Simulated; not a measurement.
# NMR crystallography of Bi₂S₃: given against relaxed positions

Start: a structure deposited in the COD, atoms as given.

```cif
data_Bi2S3
_symmetry_space_group_name_H-M 'Pnma'
_symmetry_Int_Tables_number 62
_cell_length_a 11.3540
_cell_length_b 3.9911
_cell_length_c 11.1880
_cell_angle_alpha 90.000
_cell_angle_beta 90.000
_cell_angle_gamma 90.000
loop_
_atom_site_label
_atom_site_type_symbol
_atom_site_symmetry_multiplicity
_atom_site_Wyckoff_symbol
_atom_site_fract_x
_atom_site_fract_y
_atom_site_fract_z
Bi1 Bi 4 c 0.4833 0.2500 0.3256
Bi5 Bi 4 c 0.3408 0.7500 0.0341
S9 S 4 c 0.2829 0.2500 0.1920
S13 S 4 c 0.5492 0.7500 0.1287
S17 S 4 c 0.3752 0.7500 0.4425
```

One atom of each set is listed.

All values are calculated (DFT, PBE, plane waves and PAW, scalar-relativistic, 420 eV cutoff, Γ-centred 3×7×3 k-points, Fermi–Dirac smearing 0.02 eV), not measured.

The largest force at the start is 0.23 eV/Å. Relaxing the ions at fixed cell moves them by 0.040 Å at most (atom 1, Bi) and 0.029 Å rms. End positions:

Bi1 (0.4868, 0.2500, 0.3251)
Bi5 (0.3388, 0.7500, 0.0322)
S9 (0.2846, 0.2500, 0.1923)
S13 (0.5497, 0.7500, 0.1293)
S17 (0.3779, 0.7500, 0.4438)

```csv
site,moved (Å),first shell before,first shell after,V_zz before (10²¹ V/m²),η before
Bi1,0.040,7 S at 2.68–3.41 Å,7 S at 2.70–3.39 Å,9.38,0.88
Bi5,0.031,7 S at 2.59–3.32 Å,7 S at 2.63–3.32 Å,-24.0,0.04
S9,0.019,3 Bi at 2.72–2.75 Å,3 Bi at 2.73–2.75 Å,-2.54,0.30
S13,0.009,5 Bi at 2.59–3.07 Å,5 Bi at 2.63–3.05 Å,4.68,0.88
S17,0.034,5 Bi at 2.68–3.32 Å,5 Bi at 2.70–3.32 Å,-9.19,0.23
```

(1) How do the gradients change?

Results:

(1) 

```tsv
site	V_zz after	η after	change of V_zz
Bi1	7.58	0.99	-1.80
Bi5	-19.41	0.09	+4.64
S9	-2.66	0.32	-0.12
S13	4.24	0.95	-0.44
S17	-8.86	0.16	+0.33
```

The largest change of V_zz is on Bi5, from -24.0 to -19.41. In per cent, |V_zz| changes by -19 on Bi, -9 to +5 on S (all sites that start above 0.5).

Spin–orbit coupling is left out, which by the program's warning shifts gradients at and beside heavy atoms such as Bi by some per cent, and by up to a factor of two.

Of two timed runs behind this (inputs of 20 atoms), the shorter needed 56 s of wall time and the longer 3.9 min, on 2 threads of Arm Neoverse V1. Launch command: `dft run input.yaml --threads 2 --pin off --max-ram 5120MiB --backend cpu --events-out ev --progress --plain --runs-dir out`. The hosts were shared with other jobs. The program was a development build.
